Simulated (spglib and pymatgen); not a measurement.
**SmMg3 in Fm-3m**

```cif
data_Mg12Sm4
_chemical_formula_sum 'Sm4 Mg12'
_space_group_name_H-M_alt 'Fm-3m'
_space_group_IT_number 225
_space_group_name_Hall '-F 4 2 3'
_cell_length_a 7.34992
_cell_length_b 7.34992
_cell_length_c 7.34992
_cell_angle_alpha 90.000
_cell_angle_beta 90.000
_cell_angle_gamma 90.000
loop_
_atom_site_label
_atom_site_type_symbol
_atom_site_symmetry_multiplicity
_atom_site_Wyckoff_symbol
_atom_site_fract_x
_atom_site_fract_y
_atom_site_fract_z
_atom_site_occupancy
Sm1 Sm 4 a 0.00000 0.00000 0.00000 1
Mg1 Mg 4 b 0.50000 0.50000 0.50000 1
Mg2 Mg 8 c 0.25000 0.25000 0.25000 1
```

### Question
Describe the stacking of atomic layers parallel to (211) and the surface mesh of an ideal cut.

### Answer
Surface mesh 5.197 Å × 12.730 Å, angle 90.0°, area 66.16 Å². The stacking repeats (up to a lateral shift) every 1.500 Å. Layers (atoms within 0.1 Å grouped), per mesh:

```csv
layer,height (Å),atoms,gap to next (Å)
1,0.00,Sm Mg3,1.50
```

Structure: Materials Project mp-30779, relaxed with DFT. (spglib and pymatgen; tolerance 0.01 Å.)
